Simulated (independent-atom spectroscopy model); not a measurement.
Calculated core-loss signals from Born partial cross sections, each subshell integrated from its own tabulated edge; fine structure, white lines and giant resonances are missing. Listed are K, p, d and f edges from 35 to 3200 eV; where a pair is split by more than 0.35 of the window only the lower edge is given, and overlap of windows is ignored. Conditions: 300 keV beam, collection semi-angle 50 mrad, window 100 eV.

Task: Which composition gives this spectrum?

| edge (eV) | relative intensity |
| --- | --- |
| 188 | 100.0 |
| 402 | 27.2 |

In this model the signal per atom, relative to the largest, is 1.00 for the peak at 188, 0.272 for the peak at 402.

A. BN
B. B₂N
C. B₃N
D. B₁₃N₂

Result: A. Assignments: 188 B K, 402 N K. Intensity over signal per atom gives B 100.0/1.00 ≈ 100, N 27.2/0.272 ≈ 100, in the ratio 1 : 1.
